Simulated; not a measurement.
With the unnamed program at the r²SCAN level (PAW), SiB2W2 in the hexagonal phase (P-6m2; W on 2h, Si on 1a, B on 1b, B on 1f) relaxes to a = 3.125 Å, c = 6.597 Å. Si has 6 nearest neighbours from 2.55 Å (trigonal prismatic). Against the elements it lies at -0.16 eV/atom, with no fitted shifts.

Electronic character: metallic (no gap). Gap from r²SCAN with spin–orbit coupling: none (metallic).

The bulk modulus is 2860 kbar. Bader charges are W +0.72, Si -0.27, B -0.59 to -0.58 e.

The start of the workflow was typed in or built on a structure type; neither database checked (COD, Materials Project) lists it. Its standing as an ambient phase is unchecked. Symmetry was held in the r²SCAN relaxation; whether a distortion lowers the energy is not shown. The run is not spin-polarised. The references are the lowest solids computed at this level, not always the standard phases. Spin–orbit coupling is left out wherever it is not named.

Potentials: the earlier of the program's two PAW sets. The files were generated under PBE; for other functionals the program regenerates the frozen cores, and for LDA and PBEsol the local potential too.
